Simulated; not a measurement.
Cu3Au (Cu3Au type)

```
CELL_PARAMETERS angstrom
      3.73478     0.00000     0.00000
      0.00000     3.73478     0.00000
      0.00000     0.00000     3.73478
ATOMIC_POSITIONS crystal
  Cu 0.00000 0.50000 0.50000
  Cu 0.50000 0.00000 0.50000
  Cu 0.50000 0.50000 0.00000
  Au 0.00000 0.00000 0.00000
```

The slice is a {210} plane (indices of the conventional cell) through the point (0.500, 0.000, 0.500) (fractional), spanned by u = [100] and v = [021] in vectors of this cell: u (3.73 Å) and v (8.35 Å, at 90° to u). It covers one period; positions are fractions (u, v).

All values below come from r2SCAN (plane waves to 500 eV, PAW, scalar-relativistic). k mesh 13×13×13. Near the nuclei the fields are pseudised (PAW); where an atom keeps semicore shells as valence, they peak there. Cu3Au is run without spin polarisation. Cu3Au was relaxed with its symmetry unable to fall. Spin-orbit coupling is left out, though Au is heavy.

Sketch the electron localisation function (ELF) on this plane as a map.


```
v \ u  0.00  0.11  0.22  0.33  0.44  0.56  0.67  0.78  0.89
-----  ----  ----  ----  ----  ----  ----  ----  ----  ----
0.90   0.18  0.16  0.18  0.23  0.18  0.18  0.23  0.18  0.16
0.75   0.16  0.15  0.19  0.16  0.15  0.15  0.16  0.19  0.15
0.60   0.16  0.20  0.27  0.32  0.43  0.43  0.32  0.27  0.20
0.45   0.19  0.23  0.29  0.49     x     x  0.49  0.29  0.23
0.30   0.18  0.16  0.18  0.23  0.18  0.18  0.23  0.18  0.16
0.15   0.19  0.22  0.25  0.17  0.15  0.15  0.17  0.25  0.22
0.00      x     x  0.17  0.16  0.19  0.19  0.16  0.17     x
```

Values: electron localisation function (ELF). Points within 0.5 Å of a nucleus are blanked (x), as the pseudised field means little there.
